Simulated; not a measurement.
TiCu in space group P4/nmm (No. 129; Ti on 2c, Cu on 2c) under volume change, DFT-PBE with PAW potentials, shape and atoms relaxed at each volume.

```
V (Å³/atom)  E − E(relaxed) (meV/atom)  P (GPa)
-----------  -------------------------  -------
13.145                            56.8    15.20
13.578                            23.8     9.31
14.012                             5.6     4.29
14.445                             0.0     0.00
14.878                             5.1    -3.66
15.312                            19.3    -6.77
15.745                            41.2    -9.41
```

What does a third-order Birch–Murnaghan fit give for V₀, B₀ and B′?

V₀ = 14.45 Å³/atom, B₀ = 132 GPa, B′ = 4.3.

The first step of the workflow began from a Materials Project structure, measured or hypothetical; the Crystallography Open Database files this formula in space group No. 129, but the cells were not matched. Its standing as an ambient phase is unchecked. The PBE relaxation kept the symmetry of its start; of distortions, only those at the zone centre were tested. No spin polarisation was allowed.

Potentials: the later of the program's two PAW sets.
